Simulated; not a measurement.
## A decomposition energy, worked out: CuOF

These are results of DFT PBE, scalar-relativistic, plane waves, PAW, not measurements. Settings: cutoff 420 eV, Γ-centred meshes spaced at most about 0.3 Å⁻¹, and about 0.25 Å⁻¹ or finer for metals (2π included), Gaussian smearing. Spin is collinear in cells that carry moments; the others ran without spin or lost their moments.

The zero of energy is the elements' standard structures at the same level (F₂, O₂ as molecules); no fitted shifts are applied.

Temperature and zero-point effects are left out. Weakly bound directions are ill-defined at this level, which has no dispersion term (CuOF P-6m2, CuF2 P2_1/c). In such compounds of Cu a zero gap at this level may well be an artefact, since no Hubbard U is applied. The magnetic state reached may not be the lowest.

A trial structure of CuOF (reached from: GdPPt type (P-6m2); relaxed: space group P-6m2 (No. 187), a = 3.230 Å, c = 3.694 Å) has a formation energy of -0.401 eV/atom. At its composition the lowest mixture among the elements and 9 reference phases computed alike (others may be missing) consists of these:

```csv
phase,source,ΔE_f (eV/atom)
O2 (gas),element,0.000
CuF2 (P2_1/c),Materials Project,-1.512
CuO (Cccm),Materials Project,-0.570
```

Question: Write the balanced decomposition and find its energy per atom, per formula unit and per mole of formula units.

Answer: Balancing Cu, O and F gives 4 CuOF → O2 + 2 CuF2 + 2 CuO. The left side holds 12 atoms, and the products take 2/12 (O2), 6/12 (CuF2) and 4/12 (CuO) of them. The mixture therefore lies at 2/12 × (0.000) + 6/12 × (-1.512) + 4/12 × (-0.570) = -0.946 eV/atom. The reaction energy is -0.946 − (-0.401) = -0.545 eV/atom. Times 3 atoms that is -1.635 eV per CuOF, and times 96.485 it is -158 kJ per mole of CuOF. Decomposition is downhill, so the trial structure is unstable against this mixture. Entropy of the gas would favour the products further at finite temperature.
